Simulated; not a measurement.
AgPt (L1₀ or tetragonal B2, P4/mmm) at seven volumes, plane-wave PAW PBEsol, shape and atoms relaxed at each. One row is withheld.

| V (Å³/atom) | P (GPa) |
|---|---|
| 14.314 | 23.24 |
| 14.786 | 13.94 |
| 15.258 | 6.29 |
| 15.730 | 0.00 |
| 16.202 | ? |
| 16.674 | -9.32 |
| 17.146 | -12.76 |

**Question.** Fit the shown pressures and predict the withheld one.

**Answer.** Third-order Birch–Murnaghan: P = (3/2)B₀(x^(7/2) − x^(5/2))[1 + (3/4)(B′ − 4)(x − 1)] with x = (V₀/V)^(2/3). Least squares on the six rows gives V₀ = 15.731 Å³/atom, B₀ = 188.8 GPa, B′ = 5.63. At V = 16.202, x = 0.9805 and P = -5.13 GPa. The run itself gave -5.13 GPa.

The start of the workflow was typed in or built on a structure type; neither database checked (COD, Materials Project) lists it. Whether it is the stable phase at ambient conditions was not checked. The PBEsol relaxation kept the symmetry of its start; whether a distortion lowers the energy is not shown. The run is not spin-polarised. Scalar-relativistic: spin–orbit coupling is off unless named, which matters more the heavier the elements.

Potentials: the earlier of the program's two PAW sets. The files were generated under PBE; for other functionals the program regenerates the frozen cores, and for LDA and PBEsol the local potential too.
